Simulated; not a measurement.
Task: Each is relaxed and computed with LDA (plane waves, PAW). Which is the only metal?
A) BeS, P6_422 (Be on 3c, S on 3d)
B) BeTe, zinc blende
C) Be4H, P-3m1 (Be on 2d, Be on 2d, H on 1b)
D) BeSnN2, R-3m (Be on 3a, Sn on 3b, N on 6c)

Result: C, Be4H, P-3m1 (Be on 2d, Be on 2d, H on 1b). Be4H: metal; BeTe: gap 1.79 eV (indirect); BeS: gap 2.42 eV (indirect); BeSnN2: gap 1.71 eV (indirect). Typed or built starts, not in the databases checked: Be4H, P-3m1 (Be on 2d, Be on 2d, H on 1b); BeS, P6_422 (Be on 3c, S on 3d); BeSnN2, R-3m (Be on 3a, Sn on 3b, N on 6c). Unstable at this level: Be4H, P-3m1 (Be on 2d, Be on 2d, H on 1b); BeSnN2, R-3m (Be on 3a, Sn on 3b, N on 6c). All cells were relaxed under the symmetry of their starts (and spin orders); stability against distortions was not tested throughout. Scalar-relativistic: spin–orbit coupling is off unless named, which matters more the heavier the elements.

Potentials: the earlier of the program's two PAW sets. The files were generated under PBE; for other functionals the program regenerates the frozen cores, and for LDA and PBEsol the local potential too.
